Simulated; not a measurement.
Relaxed Ca3SnO (anti-perovskite):

```yaml
crystal:
  lattice:
    - [9.41156, 0.00000, 0.00000]
    - [4.70578, 4.70578, 0.00000]
    - [4.70578, 0.00000, 4.70578]
  atoms:
    - { symbol: Ca, position: [0.00000, 0.00000, 0.50000] }
    - { symbol: Ca, position: [0.50000, 0.00000, 0.50000] }
    - { symbol: Ca, position: [0.50000, 0.50000, 0.50000] }
    - { symbol: Ca, position: [0.00000, 0.50000, 0.50000] }
    - { symbol: Ca, position: [0.00000, 0.50000, 0.00000] }
    - { symbol: Ca, position: [0.50000, 0.50000, 0.00000] }
    - { symbol: Sn, position: [0.00000, 0.00000, 0.00000] }
    - { symbol: Sn, position: [0.50000, 0.00000, 0.00000] }
    - { symbol: O, position: [0.75000, 0.50000, 0.50000] }
    - { symbol: O, position: [0.25000, 0.50000, 0.50000] }
```

The atoms are displaced by Q × the pattern below (from a DFPT mode at R = (0.5, 0.5, 0.5), largest move 1; Q in Å), at fixed cell. It is one choice among 2 degenerate patterns. (q is in reciprocal vectors of the primitive cell; the cell shown is doubled to hold the pattern.)

```json
[
 {"atom": "Ca1", "x": "0.000", "y": "-0.646", "z": "0.000"},
 {"atom": "Ca2", "x": "0.000", "y": "0.646", "z": "0.000"},
 {"atom": "Ca3", "x": "-0.354", "y": "0.000", "z": "0.000"},
 {"atom": "Ca4", "x": "0.354", "y": "0.000", "z": "0.000"},
 {"atom": "Ca5", "x": "0.000", "y": "0.000", "z": "1.000"},
 {"atom": "Ca6", "x": "0.000", "y": "0.000", "z": "-1.000"}
]
```

Atoms not listed stay in place.

All values below come from LDA (plane waves to 420 eV, PAW, scalar-relativistic). k mesh 10×10×10 (Γ-centred), Fermi-Dirac smearing 0.05 eV. The energy includes the smearing's −TS. With partly filled bands, energies and forces of such displacements shift with the k mesh and the smearing. At this level the bands of Ca3SnO touch or barely overlap. Ca3SnO was relaxed with its symmetry unable to fall. ΔE is measured from the undisplaced structure.

The scan covers Q from -0.100 to 0.100 Å in 13 points.

Question: Which space group does the distorted structure have?

Answer: Fmmm (No. 69), lowered from Pm-3m.

Question: What is the energy change at Q = 0.100 Å?

Answer: 76 meV/cell.

Question: What harmonic wavenumber does the curvature at Q = 0 give?

Answer: 181 cm⁻¹.

(For displaced atoms, the force is minus the slope of the energy, and its curvature is a force constant, which sets phonon frequencies.)
